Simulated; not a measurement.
Be₃Al (Cu3Au type, Pm-3m), PBE in a plane-wave PAW code, all energies at zero smearing, with the estimated change up to a 700 eV cutoff added, with one set of potentials and settings (totals compare only within such a set). Cell of 4 atoms (3 Be, 1 Al): -814.651 eV.

```tsv
element	reference phase	E (eV/atom)
Be	P6_3/mmc, 2 atoms in the cell	-92.7621
Al	Fm-3m, 1 atoms in the cell	-537.5055
```

Formation energy per atom, worked out: (-814.651 − 3×(-92.7621) − 1×(-537.5055))/4 = 0.285 eV/atom (28 kJ per mol of atoms), at 0 K, without zero-point energy or fitted corrections.

The cell is a constructed one: a structure type filled with these elements; neither database checked (COD, Materials Project) lists it. Whether it is the stable phase at ambient conditions was not checked. Symmetry was held in the PBE relaxation; its stability against distortions is not shown here. The references are the lowest solids computed at this level, not always the standard phases.

Potentials: the earlier of the program's two PAW sets.
